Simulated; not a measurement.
Starting cell, As (A7 type, space group R-3m):

```
CELL_PARAMETERS angstrom
      1.87270     1.08120     3.25149
     -1.87270     1.08120     3.25149
      0.00000    -2.16240     3.25149
ATOMIC_POSITIONS crystal
  As 0.23274 0.23274 0.23274
  As 0.76726 0.76726 0.76726
```

In each cell atom 2 (As, nearest neighbour As at 2.517 Å; its periodic images, 3.7 Å or more away, move with it) moves by s·(0.000, 0.000, 1.000) (along Cartesian z), the rest being held.

Method: PBEsol-D3(BJ) (plane waves to 420 eV, PAW, scalar-relativistic). k mesh 12×12×12 (Γ-centred), Fermi-Dirac smearing 0.05 eV. The energy includes the smearing's −TS. With partly filled bands, energies and forces of such displacements shift with the k mesh and the smearing. As was relaxed with its symmetry unable to fall. ΔE is measured from the undisplaced structure. The last digit holds for this mesh only.

```csv
s (Å),ΔE (meV/cell)
-0.250,129.6
-0.200,99.1
-0.150,64.3
-0.100,withheld
-0.050,9.2
0.000,0.0
0.050,8.9
0.100,38.4
0.150,89.9
0.200,164.0
0.250,260.3
```

### Question
Fit a polynomial form (powers 2, 3, 4) to the given rows and predict ΔE at s = -0.100.

### Answer
Least squares on the 10 given rows: ΔE = (3586)·s² + (4142)·s³ + (-7467)·s⁴, in meV/cell with s in Å; root-mean-square residual 0.79 meV/cell. At -0.100 the fit gives 31.0 meV/cell; the calculation gives 32.5 meV/cell, so the interpolation is off by -1.5 (-4.6 %). The quadratic term alone would give 35.9 meV/cell. The form has no linear term, yet at s = 0 a force of 0.014 eV/Å along +z remains on atom 2, as the cell was relaxed on a denser k mesh (15×15×15). A miss this small therefore owes much to the mesh and says little about the shape of the energy curve.

(For displaced atoms, the force is minus the slope of the energy, and its curvature is a force constant, which sets phonon frequencies.)
